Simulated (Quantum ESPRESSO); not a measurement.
pw.x input (Quantum ESPRESSO 7.5; PBE, PseudoDojo standard norm-conserving files, scalar-relativistic):

```
&CONTROL
  calculation = 'scf'
  pseudo_dir = './pseudo'
  outdir = './out'
  tprnfor = .true.
  tstress = .true.
/
&SYSTEM
  ibrav = 0
  nat = 3
  ntyp = 2
  ecutwfc = 86.0
  ecutrho = 344.0
  occupations = 'smearing'
  smearing = 'fd'
  degauss = 0.002
  nbnd = 27
/
&ELECTRONS
  conv_thr = 3e-10
/
ATOMIC_SPECIES
Se 78.9710 Se.upf
Mo 95.9500 Mo.upf
CELL_PARAMETERS angstrom
  1.642017841940   0.948019443058   6.323687201000
 -1.642017841940   0.948019443058   6.323687201000
  0.000000000000  -1.896038886116   6.323687201000
ATOMIC_POSITIONS crystal
Se   0.578474343800   0.578474343800   0.578474343800
Se   0.754676391900   0.754676391900   0.754676391900
Mo   0.333179264300   0.333179264300   0.333179264300
K_POINTS automatic
10 10 10 0 0 0
```

End of the output:

```
     total energy              =    -625.64460157 Ry
     estimated scf accuracy    <       0.00000038 Ry
     total energy              =    -625.64460166 Ry
     estimated scf accuracy    <          4.9E-09 Ry
     total energy              =    -625.64460166 Ry
     estimated scf accuracy    <          8.4E-10 Ry
[...]
     the Fermi energy is    13.8436 ev
!    total energy              =    -625.64460166 Ry
     estimated scf accuracy    <          1.8E-11 Ry
     smearing contrib. (-TS)   =      -0.00000000 Ry
     internal energy E=F+TS    =    -625.64460166 Ry
     The total energy is F=E-TS. E is the sum of the following terms:
     one-electron contribution =    -296.34603309 Ry
     hartree contribution      =     164.60265155 Ry
     xc contribution           =    -117.58423644 Ry
     ewald contribution        =    -376.31698367 Ry
     convergence has been achieved in  11 iterations
     Forces acting on atoms (cartesian axes, Ry/au):
     atom    1 type  1   force =    -0.00000000    0.00000000    0.00009505
     atom    2 type  1   force =     0.00000000   -0.00000000   -0.00011721
     atom    3 type  2   force =     0.00000000    0.00000000    0.00002215
     Total force =     0.000153     Total SCF correction =     0.000034
     SCF correction compared to forces is large: reduce conv_thr to get better values
     Computing stress (Cartesian axis) and pressure
          total   stress  (Ry/bohr**3)                   (kbar)     P=       39.74
   0.00026884   0.00000000  -0.00000000           39.55        0.00       -0.00
  -0.00000000   0.00026884   0.00000000           -0.00       39.55        0.00
   0.00000000   0.00000000   0.00027274            0.00        0.00       40.12
```
In a gapped system the printed Fermi energy is only some level inside the gap.

Spin-orbit coupling is not included.

Geometry relaxed with PBE+D3(BJ).
